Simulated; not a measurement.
Problem. Name crystals whose computed values (plane-wave PAW PBE) fall in these windows: B₀ by P(V) fit (GPa) 5.1 to 6.7; gap (eV) 3.8 to 4.5; electron conductivity mass (mₑ) 0.45 to 0.60.

Solution. 

| crystal | B₀ by P(V) fit (GPa) | gap (eV) | electron conductivity mass (mₑ) |
|---|---|---|---|
| ZnCl2, I-42d (Cl on 8d, Zn on 4a) | 6.0 | 4.10 | 0.51 |
Others may fit too.

Relaxed far from the usual cell of the phase: ZnCl2, I-42d (Cl on 8d, Zn on 4a). The cell was relaxed under the symmetry of its start.

Potentials: the later of the program's two PAW sets.
